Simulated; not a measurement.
MgS:
```cif
data_MgS
_chemical_formula_sum 'Mg1 S1'
_space_group_name_H-M_alt 'P 1'
_space_group_IT_number 1
_cell_length_a 3.69797
_cell_length_b 3.69797
_cell_length_c 3.69797
_cell_angle_alpha 60.000
_cell_angle_beta 60.000
_cell_angle_gamma 60.000
loop_
_space_group_symop_operation_xyz
  'x, y, z'
loop_
_atom_site_label
_atom_site_type_symbol
_atom_site_fract_x
_atom_site_fract_y
_atom_site_fract_z
_atom_site_occupancy
Mg1 Mg 0.50000 0.50000 0.50000 1
S1 S 0.00000 0.00000 0.00000 1
```

Relaxed with PBE.

Task: Decompose the optical modes at the zone centre into irreducible representations, and say which are infrared and Raman allowed.

Result: Point group m-3m: Γ_opt = T1u. Infrared: T1u. Raman: none.

Task: Assign frequencies (DFPT, the unnamed program at the PBE level (PAW); without the LO–TO term).

Result: T1u 224 cm⁻¹.

Space group Fm-3m (rock salt). The cell was relaxed with PBE under the symmetry of its start; phonons on a q-mesh show no instability.

Potentials: the later of the program's two PAW sets.
